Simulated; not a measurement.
**Yb2CdSb2: reading a single point**

```
Yb Cd Sb
1.0
     2.33922    8.82222    0.00000
     2.33922   -8.82222    0.00000
     0.00000    0.00000   -7.27132
Yb Cd Sb
4 2 4
Direct
  0.30247 0.69753 0.47018
  0.69753 0.30247 0.97018
  0.47879 0.52121 0.77876
  0.52121 0.47879 0.27876
  0.09896 0.90104 0.60448
  0.90104 0.09896 0.10448
  0.06721 0.93279 0.00000
  0.93279 0.06721 0.50000
  0.32152 0.67848 0.98907
  0.67848 0.32152 0.48907
```

Method: PBE, with U = 6.26 eV and J = 0.42 eV on Yb f (atomic projectors), collinear spin; PAW, plane waves to 420 eV, 4×4×3 Γ-centred mesh, fermi-dirac occupations (width 0.0502 eV), atoms fixed.

The state carries no moments; the state need not be the lowest.

**Question.** Give the Bader charges.

**Answer.** Bader charges in e: Yb +1.21 to +1.29, Cd +0.04, Sb -1.32 to -1.23. In the mean Yb gives up most and Sb takes most.

**Question.** Which atom feels the largest force, and which way?

**Answer.** The largest is on Sb10 (and as large on other atoms): 0.09 eV/Å, components (0.00, 0.08, 0.05). It makes 125° with the line to a nearest neighbour, Cd5 at 2.85 Å.

**Question.** What does the stress say?

**Answer.** The pressure is -0.1 GPa (compression positive), so with the atoms held at these fractions the cell is close to zero pressure.

**Question.** What do density and ELF say about some of the short contacts?

**Answer.** Cd–Sb at 2.85 Å: least valence density 0.30 e/Å³ and ELF 0.35 there. Yb–Sb at 3.17 Å: least valence density 0.18 e/Å³ and ELF 0.17 there. Yb–Cd at 3.40 Å: least valence density 0.09 e/Å³ and ELF 0.08 there. These are pseudo-fields; inside the PAW spheres they differ from the all-electron ones.

**Question.** Is there a gap?

**Answer.** It is a semimetal on this mesh, with about 0.13 states/eV a cell as the mean within 0.25 eV of the Fermi level, mostly Sb p (46 %) and Yb d (35 %).

Origin: a database entry at a rescaled volume. Caveats: the input typed no starting moments; the k mesh is coarse if the cell is a metal.

The run behind this (10 atoms in its input) took 89 s of wall time on 2 threads (processor not recorded). The program was a development build.
